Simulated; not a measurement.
A starting guess for Mg2Sn:

```xyz
3
Lattice="0.0000 3.5334 3.5334 3.5334 0.0000 3.5334 3.5334 3.5334 0.0000" Properties=species:S:1:pos:R:3 pbc="T T T"
Sn     0.0000     0.0000     0.0000
Mg     1.7667     1.7667     1.7667
Mg     5.3001     5.3001     5.3001
```

**Question.** What pressure does PBEsol (plane waves, PAW) find here?

**Answer.** -4.5 GPa.

**Question.** Cell and atoms are relaxed under the start's symmetry. What changes?

**Answer.** The volume shrinks by 13.0 % and the energy changes by -61 meV/atom; space group Fm-3m. Structure at the end of this first relaxation, on a coarse k-mesh:
```xyz
3
Lattice="0.0000 3.3729 3.3729 3.3729 0.0000 3.3729 3.3729 3.3729 0.0000" Properties=species:S:1:pos:R:3 pbc="T T T"
Sn     0.0000     0.0000     0.0000
Mg     1.6865     1.6865     1.6865
Mg     5.0594     5.0594     5.0594
```

The PBEsol relaxation kept the symmetry of its start. Scalar-relativistic: spin–orbit coupling is off unless named, which matters more the heavier the elements.

Potentials: the later of the program's two PAW sets.
